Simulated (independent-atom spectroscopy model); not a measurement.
Lu₃Tl₂Cu₅Se₈: electron backscattering and penetration

Material: Lu₃Tl₂Cu₅Se₈, density 7.809 g/cm³ (from a DFT-relaxed cell). Monte Carlo simulation with 6000 electron tracks, free-atom Dirac elastic cross sections and the Joy-Luo stopping power; no straggling, secondaries or channelling.

Beam tilt 60° from the normal.

```csv
beam (keV),backscatter coefficient,mean exit energy / beam energy,depth holding 99 % of tracks (nm),median deposition depth (nm),radius holding 90 % of exits (nm)
7,0.57,0.79,210,53,130
10,0.58,0.80,370,95,210
25,0.57,0.81,1600,430,920
```

Run: 0.94 s of CPU time on 1 thread of Intel(R) Xeon(R) Processor @ 2.60GHz (shared host), peak memory 0.87 GiB.
